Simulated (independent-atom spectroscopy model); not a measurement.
**X-ray reflectivity of Ag / VO₂ / MgO / NbN / Si**

Simulated: specular X-ray reflectivity by Parratt recursion with Névot-Croce roughness and Henke factors; no beam divergence or background; θ is the grazing angle of incidence, not 2θ. Photon energy 10000 eV; layers from the top.

```
layer  density (g/cm³)  thickness (nm)  roughness of its top (nm)
   Ag            10.24            3.09                       0.16
  VO₂             4.47            22.8                        0.3
  MgO             3.21             5.2                       0.55
  NbN             7.41            2.58                        0.8
   Si             2.33       substrate                       0.41
```

(θ (°), log₁₀ R): (0.070, -0.01), (0.090, -0.02), (0.110, -0.02), (0.130, -0.03), (0.150, -0.03), (0.170, -0.04), (0.190, -0.05), (0.210, -0.06), (0.230, -0.09), (0.250, -0.28), (0.270, -0.38), (0.290, -0.58), (0.310, -0.83), (0.330, -0.59), (0.350, -0.65), (0.370, -1.09), (0.390, -1.28), (0.410, -0.88), (0.430, -0.82), (0.450, -1.06), (0.470, -1.65), (0.490, -1.52), (0.510, -1.16), (0.530, -1.13), (0.550, -1.37), (0.570, -1.89), (0.590, -1.87), (0.610, -1.52), (0.630, -1.46), (0.650, -1.66), (0.670, -2.10), (0.690, -2.19), (0.710, -1.87), (0.730, -1.79), (0.750, -1.96), (0.770, -2.38), (0.790, -2.59), (0.810, -2.24), (0.830, -2.10), (0.850, -2.22), (0.870, -2.62), (0.890, -3.14), (0.910, -2.73), (0.930, -2.48), (0.950, -2.51), (0.970, -2.83), (0.990, -3.53), (1.010, -3.40), (1.030, -2.99), (1.050, -2.94), (1.070, -3.20), (1.090, -3.84), (1.110, -3.93), (1.130, -3.48), (1.150, -3.44), (1.170, -3.74), (1.190, -4.33), (1.210, -3.95), (1.230, -3.64), (1.250, -3.69)

The reflectivity stays below one half from 0.27° on. Away from its ends the grid shows 10 minima deeper than 0.02 in log₁₀ R, and log₁₀ R is -3.7 at 1.25°.
